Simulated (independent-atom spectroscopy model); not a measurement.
## X-ray reflectivity of B₄C / SiO₂

Simulated: specular X-ray reflectivity by Parratt recursion with Névot-Croce roughness and Henke factors; no beam divergence or background; θ is the grazing angle of incidence, not 2θ. Photon energy 6930.3 eV; layers from the top.

```tsv
layer	density (g/cm³)	thickness (nm)	roughness of its top (nm)
B₄C	2.15	19.6	0.46
SiO₂	2.2	substrate	0.79
```

```csv
θ (°),log₁₀ R
0.1,0.00
0.15,0.00
0.2,0.00
0.25,-0.12
0.3,-1.29
0.35,-1.51
0.4,-1.88
0.45,-2.27
0.5,-2.45
0.55,-2.53
0.6,-2.69
0.65,-2.94
0.7,-3.16
0.75,-3.24
0.8,-3.28
0.85,-3.40
0.9,-3.59
0.95,-3.76
1,-3.82
1.05,-3.85
1.1,-3.94
1.15,-4.09
1.2,-4.24
1.25,-4.29
1.3,-4.32
1.35,-4.39
1.4,-4.52
1.45,-4.65
1.5,-4.71
1.55,-4.74
1.6,-4.80
1.65,-4.91
1.7,-5.02
1.75,-5.09
1.8,-5.13
1.85,-5.18
1.9,-5.27
1.95,-5.38
2,-5.45
2.05,-5.50
```

The reflectivity stays below one half from 0.3° on. Away from its ends the grid shows no minima deeper than 0.02 in log₁₀ R, and log₁₀ R is -5.5 at 2.05°.
